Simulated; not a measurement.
Input:

Input:
```yaml
crystal:
  lattice:
    - [1.3995981645, 0.808058377, 6.0128341707]
    - [-1.3995981645, 0.808058377, 6.0128341707]
    - [0.0, -1.616116754, 6.0128341707]
  atoms:
    - { symbol: Co, position: [0.5, 0.5, 0.5] }
    - { symbol: Pd, position: [0.0, 0.0, 0.0] }
    - { symbol: N, position: [0.8904222405, 0.8904222405, 0.8904222405] }
    - { symbol: N, position: [0.1095777595, 0.1095777595, 0.1095777595] }
kpoints:
  mp_grid: { grid: [17, 17, 17] }
basis: { xc_grid: 2 }
hamiltonian:
  xc: pbe
  pseudopotentials: { paw: { folder: ./paw }, kind: paw }
scf:
  occupations: { method: gaussian, width: 0.05 }
relax:
  f_tol: 0.01
  max_steps: 60
  cell: { stress_tol: 0.03 }
output: { eigenvalues: true }
```

Output (shortened):

```
basis.fft_grid_basis auto: the FFT boxes are laid along the combinations [[1, 0, -1], [0, 1, -1], [0, 0, 1]] of the cell's own vectors, 2.799, 2.799 and 6.226 …
Pseudopotential: Co, paw, valence charge 17
Pseudopotential: Pd, paw, valence charge 18
Pseudopotential: N, paw, valence charge 5
Functional definition: PBE
Crystal: 4 atoms, lattice volume = 40.802 Å³
Basis set: ecut = 420 eV, 813 PW (Γ), FFT grids on a1−a3, a2−a3, a3, exchange–correlation on 40×40×90 points (8 copies of the dense FFT grid, shifted against one another)
Bands: 27, of which v1, the nominal top of the filled ones, is band 23 counted from 1 (22 counted from 0)
Symmetry: 12 space group operations
Space group: R-3m (ITA 166), of the structure as read, at distance tolerance 3.4e-5 Å
k-points: 489 of 4913
SCF iter   1: F=—  HF=-12881.830052 eV  |F-HF|=—  |Δ(HF+E_count)|=         —  Δρ=6.69e-1  dr2=4.02e2  ethr=3.10e-3  ⟨swp⟩=5.2  Hψ=47337  notcnv=0
preconditioner: auto → Kerker (q_TF=auto, 2.773 Å⁻¹)
SCF iter   2: F=—  HF=-12871.162721 eV  |F-HF|=—  |Δ(HF+E_count)|=    1.07e1  Δρ=3.55e-1  dr2=3.52e1  ethr=3.10e-3  ⟨swp⟩=4.0  Hψ=35359  notcnv=0  defer=107
SCF iter   3: F=—  HF=-12866.526304 eV  |F-HF|=—  |Δ(HF+E_count)|=    4.64e0  Δρ=1.20e-1  dr2=1.79e1  ethr=3.10e-3  ⟨swp⟩=3.3  Hψ=32045  notcnv=0  defer=17
SCF iter   4: F=—  HF=-12865.376542 eV  |F-HF|=—  |Δ(HF+E_count)|=    1.15e0  Δρ=6.18e-2  dr2=1.92e0  ethr=3.10e-3  ⟨swp⟩=2.2  Hψ=24548  notcnv=0  defer=114
SCF iter   5: F=—  HF=-12865.171198 eV  |F-HF|=—  |Δ(HF+E_count)|=   2.05e-1  Δρ=2.02e-2  dr2=2.24e-1  ethr=3.10e-3  ⟨swp⟩=2.1  Hψ=17879  notcnv=0  defer=76
SCF iter   6: F=—  HF=-12865.137823 eV  |F-HF|=—  |Δ(HF+E_count)|=   3.34e-2  Δρ=4.26e-3  dr2=2.72e-2  ethr=4.98e-4  ⟨swp⟩=2.0  Hψ=16743  notcnv=0  defer=71
SCF iter   7: F=—  HF=-12865.135934 eV  |F-HF|=—  |Δ(HF+E_count)|=   1.89e-3  Δρ=2.71e-3  dr2=9.72e-3  ethr=6.05e-5  ⟨swp⟩=2.0  Hψ=14724  notcnv=0  defer=71
SCF iter   8: F=—  HF=-12865.135316 eV  |F-HF|=—  |Δ(HF+E_count)|=   6.18e-4  Δρ=9.87e-4  dr2=9.23e-4  ethr=2.16e-5  ⟨swp⟩=1.5  Hψ=13502  notcnv=0  defer=71
SCF iter  13: F=-12865.135265 eV  HF=-12865.135265 eV  |F-HF|=4.55e-11  |Δ(HF+E_count)|=   1.04e-9  Δρ=3.63e-6  dr2=5.71e-9  ethr=2.22e-10  ⟨swp⟩=4.8  Hψ=44808  notcnv=0
SCF 1 converged in 13 iterations: F = -12865.135265 eV  dr2 = 5.71e-9
relax step   1: F+E_penalty+E_count = -12865.13526503 eV  Δ(F+E_penalty+E_count) = +0.000e0 eV  max|allowed force component| = 1.774e-1 eV/Å  Δτ_max = 0.0000 Å  P = -0.129 GPa  Ω = 40.802 Å³  (13 SCF iters, dr2 threshold 1.00e-7 eV, accepted)
Crystal: 4 atoms, lattice volume = 40.689 Å³
iter 1 solved again at ethr=8.83e-6 eV; its pass at ethr=3.10e-3 eV (dr2=3.97e-3 eV) is discarded
SCF iter   1: F=—  HF=-12865.137213 eV  |F-HF|=—  |Δ(HF+E_count)|=         —  Δρ=2.75e-3  dr2=3.97e-3  ethr=8.83e-6  ⟨swp⟩=2.1  Hψ=60505  notcnv=0
preconditioner: auto → Kerker (q_TF=auto, 2.774 Å⁻¹)
SCF iter   2: F=—  HF=-12865.137048 eV  |F-HF|=—  |Δ(HF+E_count)|=   1.65e-4  Δρ=1.10e-3  dr2=8.67e-4  ethr=8.82e-6  ⟨swp⟩=1.0  Hψ=13203  notcnv=0
SCF iter   3: F=—  HF=-12865.137000 eV  |F-HF|=—  |Δ(HF+E_count)|=   4.84e-5  Δρ=2.99e-4  dr2=1.12e-4  ethr=1.93e-6  ⟨swp⟩=1.0  Hψ=13203  notcnv=0
SCF iter   4: F=—  HF=-12865.137028 eV  |F-HF|=—  |Δ(HF+E_count)|=   2.81e-5  Δρ=1.03e-4  dr2=8.43e-6  ethr=2.48e-7  ⟨swp⟩=1.0  Hψ=13203  notcnv=0
SCF iter   5: F=—  HF=-12865.137026 eV  |F-HF|=—  |Δ(HF+E_count)|=   1.60e-6  Δρ=7.80e-5  dr2=2.62e-6  ethr=1.87e-8  ⟨swp⟩=2.1  Hψ=19116  notcnv=0
SCF iter   6: F=-12865.137026 eV  HF=-12865.137026 eV  |F-HF|=9.72e-8  |Δ(HF+E_count)|=   2.49e-7  Δρ=1.47e-5  dr2=1.61e-7  ethr=8.89e-10  ⟨swp⟩=3.0  Hψ=50250  notcnv=0
SCF 2 converged in 6 iterations: F = -12865.137026 eV  dr2 = 1.61e-7
relax step   2: F+E_penalty+E_count = -12865.13702603 eV  Δ(F+E_penalty+E_count) = -1.761e-3 eV  max|allowed force component| = 8.040e-2 eV/Å  Δτ_max = 0.0053 Å  P = +0.182 GPa  Ω = 40.689 Å³  energy of the carried Pulay correction = +2.451e-4 eV  (6 SCF …
Crystal: 4 atoms, lattice volume = 40.700 Å³
iter 1 solved again at ethr=2.10e-6 eV; its pass at ethr=3.10e-3 eV (dr2=9.43e-4 eV) is discarded
SCF iter   1: F=—  HF=-12865.137268 eV  |F-HF|=—  |Δ(HF+E_count)|=         —  Δρ=1.49e-3  dr2=9.43e-4  ethr=2.10e-6  ⟨swp⟩=1.0  Hψ=48229  notcnv=0
preconditioner: auto → Kerker (q_TF=auto, 2.774 Å⁻¹)
SCF iter   2: F=—  HF=-12865.137235 eV  |F-HF|=—  |Δ(HF+E_count)|=   3.33e-5  Δρ=6.29e-4  dr2=2.06e-4  ethr=2.09e-6  ⟨swp⟩=1.0  Hψ=13203  notcnv=0
SCF iter   3: F=—  HF=-12865.137257 eV  |F-HF|=—  |Δ(HF+E_count)|=   2.23e-5  Δρ=1.09e-4  dr2=1.54e-5  ethr=4.57e-7  ⟨swp⟩=1.0  Hψ=13203  notcnv=0
SCF iter   4: F=—  HF=-12865.137256 eV  |F-HF|=—  |Δ(HF+E_count)|=   7.53e-7  Δρ=3.80e-5  dr2=1.92e-6  ethr=3.42e-8  ⟨swp⟩=1.0  Hψ=13203  notcnv=0
iter 5 did not close the SCF: its close was put off for the readings that it lacked (scf_convergence_deferred on its scf_iter line)
SCF iter   5: F=-12865.137256 eV  HF=-12865.137256 eV  |F-HF|=2.38e-7  |Δ(HF+E_count)|=   3.19e-7  Δρ=2.25e-5  dr2=2.95e-7  ethr=4.27e-9  ⟨swp⟩=1.0  Hψ=13213  notcnv=0
SCF iter   6: F=-12865.137256 eV  HF=-12865.137256 eV  |F-HF|=1.50e-8  |Δ(HF+E_count)|=   1.28e-8  Δρ=4.06e-6  dr2=1.62e-8  ethr=6.57e-10  ⟨swp⟩=2.2  Hψ=46181  notcnv=0
SCF 3 converged in 6 iterations: F = -12865.137256 eV  dr2 = 1.62e-8
relax step   3: F+E_penalty+E_count = -12865.13725612 eV  Δ(F+E_penalty+E_count) = -2.301e-4 eV  max|allowed force component| = 2.360e-3 eV/Å  Δτ_max = 0.0031 Å  P = -0.005 GPa  Ω = 40.700 Å³  energy of the carried Pulay correction = +2.219e-4 eV  (6 SCF …
Crystal: 4 atoms, lattice volume = 40.699 Å³
iter 1 solved again at ethr=1.31e-8 eV; its pass at ethr=3.10e-3 eV (dr2=5.92e-6 eV) is discarded
SCF iter   1: F=—  HF=-12865.137220 eV  |F-HF|=—  |Δ(HF+E_count)|=         —  Δρ=8.21e-5  dr2=5.86e-6  ethr=1.31e-8  ⟨swp⟩=2.5  Hψ=58865  notcnv=0
preconditioner: auto → Kerker (q_TF=auto, 2.774 Å⁻¹)
SCF iter   2: F=—  HF=-12865.137256 eV  |F-HF|=—  |Δ(HF+E_count)|=   3.57e-5  Δρ=3.56e-5  dr2=1.90e-6  ethr=1.30e-8  ⟨swp⟩=1.0  Hψ=13203  notcnv=0
SCF iter   3: F=—  HF=-12865.137257 eV  |F-HF|=—  |Δ(HF+E_count)|=   1.23e-6  Δρ=1.28e-5  dr2=3.14e-7  ethr=4.21e-9  ⟨swp⟩=1.0  Hψ=13203  notcnv=0
SCF iter   4: F=—  HF=-12865.137257 eV  |F-HF|=—  |Δ(HF+E_count)|=   3.17e-8  Δρ=6.43e-6  dr2=1.80e-8  ethr=6.97e-10  ⟨swp⟩=1.0  Hψ=13203  notcnv=0
iter 5 did not close the SCF: its close was put off for the readings that it lacked (scf_convergence_deferred on its scf_iter line)
SCF iter   5: F=-12865.137257 eV  HF=-12865.137257 eV  |F-HF|=3.19e-9  |Δ(HF+E_count)|=   4.99e-9  Δρ=3.11e-6  dr2=3.98e-9  ethr=4.01e-11  ⟨swp⟩=2.0  Hψ=19537  notcnv=0
SCF iter   6: F=-12865.137257 eV  HF=-12865.137257 eV  |F-HF|=1.64e-10  |Δ(HF+E_count)|=  1.93e-10  Δρ=5.77e-7  dr2=2.51e-10  ethr=8.84e-12  ⟨swp⟩=2.0  Hψ=45646  notcnv=0
SCF 4 converged in 6 iterations: F = -12865.137257 eV  dr2 = 2.51e-10
relax step   4: F+E_penalty+E_count = -12865.13725730 eV  Δ(F+E_penalty+E_count) = -1.188e-6 eV  max|allowed force component| = 3.043e-4 eV/Å  Δτ_max = 0.0000 Å  P = +0.005 GPa  Ω = 40.699 Å³  energy of the carried Pulay correction = +2.224e-4 eV  (6 SCF …
Crystal: 4 atoms, lattice volume = 40.699 Å³
iter 1 solved again at ethr=5.51e-8 eV; its pass at ethr=3.10e-3 eV (dr2=2.48e-5 eV) is discarded
SCF iter   1: F=—  HF=-12865.137015 eV  |F-HF|=—  |Δ(HF+E_count)|=         —  Δρ=1.84e-5  dr2=2.69e-8  ethr=5.51e-8  ⟨swp⟩=3.2  Hψ=82819  notcnv=0
preconditioner: auto → Kerker (q_TF=auto, 2.774 Å⁻¹)
SCF iter   2: F=—  HF=-12865.137052 eV  |F-HF|=—  |Δ(HF+E_count)|=   3.75e-5  Δρ=9.47e-6  dr2=4.45e-9  ethr=5.97e-11  ⟨swp⟩=2.9  Hψ=26713  notcnv=0
SCF iter   3: F=—  HF=-12865.137052 eV  |F-HF|=—  |Δ(HF+E_count)|=   1.77e-8  Δρ=3.51e-6  dr2=9.31e-10  ethr=9.90e-12  ⟨swp⟩=2.0  Hψ=17902  notcnv=0
SCF iter   4: F=—  HF=-12865.137052 eV  |F-HF|=—  |Δ(HF+E_count)|=   2.74e-9  Δρ=7.69e-7  dr2=2.54e-10  ethr=2.07e-12  ⟨swp⟩=2.0  Hψ=18671  notcnv=0
SCF iter   5: F=—  HF=-12865.137052 eV  |F-HF|=—  |Δ(HF+E_count)|=  8.19e-11  Δρ=2.26e-7  dr2=3.76e-11  ethr=1.00e-12  ⟨swp⟩=1.0  Hψ=13203  notcnv=0
SCF iter   6: F=-12865.137052 eV  HF=-12865.137052 eV  |F-HF|=1.09e-11  |Δ(HF+E_count)|=  5.46e-12  Δρ=1.07e-7  dr2=1.12e-11  ethr=1.00e-12  ⟨swp⟩=5.0  Hψ=54302  notcnv=0
SCF 5 converged in 6 iterations: F = -12865.137052 eV  dr2 = 1.12e-11
relax step   5: F+E_penalty+E_count = -12865.13705217 eV  Δ(F+E_penalty+E_count) = +2.051e-4 eV  max|allowed force component| = 3.272e-4 eV/Å  Δτ_max = 0.0000 Å  P = -0.002 GPa  Ω = 40.699 Å³  stress off target by 2.32e-2 GPa  SCF on the basis re-selected at …
basis re-selected at this cell: Δ(F+E_penalty+E_count) = +2.051e-4 eV, ΔP = -0.008 GPa vs the last step
the relaxation is at rest under the 12 symmetry operations that the run kept from its start: a minimum is not shown …
SCF converged after 6 iterations
Free energy (F): -12865.137052 eV
Harris-Foulkes:  -12865.137052 eV  (|F-HF|=1.09e-11)
Internal energy: -12865.132684 eV  (E = F + TS)
E sigma→0 (E₀):  -12865.134868 eV
Entropy (-TS):   -0.004368 eV (-1.092 meV/atom)
Fermi energy:    14.858300 eV
--- Per-component energies (eV) ---
  E_band       = -482.771207
  E_kinetic    = 988.749932
  E_local      = -5604.821191  (includes V_loc(G=0)·N_el)
  E_nonlocal   = 871.146953
  E_hartree    = 2357.029464
  E_xc         = -347.977562
  E_vxc        = -442.444092  (∫ρ·V_xc dr)
  E_paw        = -5631.134464  (= ΣΔE_a)
  E_vpaw       = -1009.463717  (= ΣTr[D̂ρ^β])
  E_aug_tail   = 0.001953  (compensation charges beyond the density's cutoff)
  E_ewald      = -5498.127770
  E_smearing   = -0.004368  (= −TS)
  E_closure    =  0.000000  (closes the sum)
  Σ components = -12865.137052   (vs F -12865.137052, Δ=0.00e0)
  [band-id]    e_kinetic+e_local+e_nonlocal+2·e_hartree+e_vxc+e_vpaw+e_augmentation_tail = -482.771235   (vs E_band -482.771207, Δ=-2.77e-5)
--- Forces (eV/Å), atoms counted from 1 ---
  atom   1  Co     0.00000000     0.00000000     0.00000000
  atom   2  Pd     0.00000000     0.00000000     0.00000000
  atom   3  N      0.00000000     0.00000000    -0.00032717
  atom   4  N      0.00000000     0.00000000     0.00032717
  max |Σ_I F_I| component: 1.08e-19 eV/Å
--- Stress (GPa, compression-positive) ---
       -0.014928       0.000000       0.000000
        0.000000      -0.014928       0.000000
        0.000000       0.000000       0.023208
  P = ⅓ Tr σ = -0.0022 GPa (-0.022 kbar)
--- Band table (eV; the first three rows and the last of 489) ---
  k-point 0: bands = ["-80.6487", "-69.8419", "-43.9371", "-43.9371", "-43.8261", "-35.9284", "-35.2205", "-35.2205", "-1.9218", "0.6958", "7.1565", "9.6000", "10.1744", "10.1744", "12.1332", "12.1332", "13.0860", "13.0860", "13.2100", "13.3854", "13.3854", …
  k-point 1: bands = ["-80.6485", "-69.8410", "-43.9399", "-43.9378", "-43.8256", "-35.9273", "-35.2294", "-35.2227", "-1.8619", "0.7120", "7.2116", "9.6874", "10.0533", "10.1992", "12.0867", "12.1971", "12.9977", "13.0817", "13.2758", "13.2932", "13.3137", …
  k-point 2: bands = ["-80.6476", "-69.8382", "-43.9479", "-43.9397", "-43.8244", "-35.9242", "-35.2549", "-35.2290", "-1.6856", "0.7581", "7.3704", "9.7570", "9.9303", "10.2689", "11.9576", "12.3794", "12.7146", "13.0151", "13.0376", "13.0799", "13.5100", …
  k-point 488: bands = ["-80.6484", "-69.8410", "-43.9399", "-43.9378", "-43.8256", "-35.9273", "-35.2294", "-35.2227", "-1.6040", "0.1607", "8.7825", "9.6303", "9.9865", "10.3395", "11.1275", "12.0961", "12.2053", "12.3848", "12.4764", "13.2790", "13.2958", …
--- Relaxed structure (4 steps of the walk, 4 accepted, 1 SCFs on fresh bases) ---
  F+E_penalty+E_count = -12865.13705217 eV   max|allowed force component| = 3.272e-4 eV/Å   (the final SCF, on the basis selected at the relaxed cell)
  cell:  # Å, volume = 40.6994 Å³
    - [1.3964351178762102, 0.8062321912116772, 6.024985569576676]
    - [-1.3964351178762102, 0.8062321912116772, 6.024985569576676]
    - [0.0, -1.6124643824233544, 6.024985569576676]
  atoms:
    - { symbol: Co, position: [0.5, 0.5, 0.5] }
    - { symbol: Pd, position: [0.0, 0.0, 0.0] }
    - { symbol: N, position: [0.8908899419958256, 0.8908899419958256, 0.8908899419958256] }
    - { symbol: N, position: [0.10911005800417438, 0.10911005800417438, 0.10911005800417438] }
```

Cost: very roughly 3 core-minutes on shared cores.

The start of the workflow was typed in or built on a structure type; neither database checked (COD, Materials Project) lists it. Its standing as an ambient phase is unchecked. The cell was relaxed with PBE under the symmetry of its start; its stability against distortions is not shown here. The run is not spin-polarised. Its formation energy is positive at this level, so the cell may be metastable or incomplete. Scalar-relativistic: spin–orbit coupling is off unless named, which matters more the heavier the elements.

Potentials: the earlier of the program's two PAW sets.

The program is a plane-wave DFT code.
